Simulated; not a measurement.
# YF₇ and its competing phases

Level of theory: DFT PBE, scalar-relativistic, plane waves, PAW. All cells share a 420 eV cutoff and Γ-centred k meshes spaced at most about 0.3 Å⁻¹ (about 0.25 or finer for metals, 2π included). Spin is collinear in cells that carry moments; the others ran without spin or lost their moments.

Energies over the elements count from the elements' standard structures at the same level (F₂ as a molecule), with no fitted energy shifts.

All energies are static (0 K, no zero-point motion). The magnetic state reached may not be the lowest.

The competitors are the elements and 1 reference phase of this chemical system (from databases or known types: YF3), relaxed at the same level; other known phases may be missing.

The candidate was reached from: LiPt7 type (Fm-3m).

```cif
data_structure
_symmetry_space_group_name_H-M 'Fm-3m'
_symmetry_Int_Tables_number 225
_cell_length_a 7.0147
_cell_length_b 7.0147
_cell_length_c 7.0147
_cell_angle_alpha 90.000
_cell_angle_beta 90.000
_cell_angle_gamma 90.000
_cell_volume 345.16
loop_
_atom_site_label
_atom_site_type_symbol
_atom_site_symmetry_multiplicity
_atom_site_Wyckoff_symbol
_atom_site_fract_x
_atom_site_fract_y
_atom_site_fract_z
_atom_site_occupancy
Y1 Y 4 b 0.50000 0.00000 0.00000 1
F1 F 4 a 0.00000 0.00000 0.00000 1
F2 F 24 d 0.75000 0.00000 0.75000 1
```

The lowest competing mixture at this composition:

```csv
phase,space group,source,share of atoms,ΔE_f (eV/atom)
F₂ gas,-,element,0.5000,0.000
YF3,Pnma (No. 62),Materials Project,0.5000,-4.114
```

Task: What are the hull's energy here, the candidate's formation energy and its margin?

Result: The hull lies at -2.057 eV/atom, the weighted sum of the last column. The candidate has -1.559 eV/atom, which is 0.50 eV/atom above it. The candidate matches no cell in the subsets of the Crystallography Open Database and the Materials Project at hand. Such a cell could exist only far from equilibrium. It carries parallel moments up to 0.6 μB.
